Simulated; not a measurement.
Al2O3 (space group R-3)

```
Al2O3
1.0
    2.38563     1.37734     4.43080
   -2.38563     1.37734     4.43080
    0.00000    -2.75469     4.43080
Al O
4 6
Direct
  0.00000   0.00000   0.00000
  0.50000   0.50000   0.50000
  0.30633   0.30633   0.30633
  0.69367   0.69367   0.69367
  0.27914   0.89131   0.60449
  0.72086   0.10869   0.39551
  0.89131   0.60449   0.27914
  0.10869   0.39551   0.72086
  0.60449   0.27914   0.89131
  0.39551   0.72086   0.10869
```

The slice is a (1 -1 0 2) plane (indices of the conventional cell) through the point (0.605, 0.279, 0.891) (fractional), spanned by u = [1 0 -1] and v = [010] in vectors of this cell: u (4.77 Å) and v (5.22 Å, at 90° to u). It covers one period; positions are fractions (u, v).

These are LDA (plane waves to 420 eV, PAW, scalar-relativistic) values and carry that method's errors. k mesh 8×8×8. Near the nuclei the fields are pseudised (PAW); where an atom keeps semicore shells as valence, they peak there. Al2O3 was relaxed with its symmetry unable to fall. This structure of Al2O3 comes from the Materials Project and wasn't matched to a measured cell, so whether it has been observed is unchecked; the measured ambient cells at hand have space group No. 167.

Question: Sketch the electrostatic potential energy of an electron, from the cell's mean on this plane as a map.

Answer: 
```
v \ u  0.00  0.11  0.22  0.33  0.44  0.56  0.67  0.78  0.89
-----  ----  ----  ----  ----  ----  ----  ----  ----  ----
0.90      x     x   9.0   9.1   7.6   3.6  <2.0   5.6     x
0.75   10.3  10.0  10.1  10.6  10.5   9.9   9.6  10.0  10.6
0.60    8.3   6.4   7.1   9.0   9.8   9.7   8.7   6.4   8.6
0.45   <2.0     x     x   2.1   7.5   7.9     x     x     x
0.30   <2.0     x     x  <2.0   5.7   3.8  <2.0     x   3.9
0.15      x  <2.0   3.2   5.7  <2.0     x     x  <2.0   3.7
0.00      x     x   7.7   7.7   3.0     x     x  <2.0     x
```

Values: electrostatic potential energy of an electron, from the cell's mean, in eV. Points within 0.8 Å of a nucleus are blanked (x), as the pseudised field means little there. Values under 2 eV are set to 2. The zero, the cell's mean, hangs on the PAW cores.
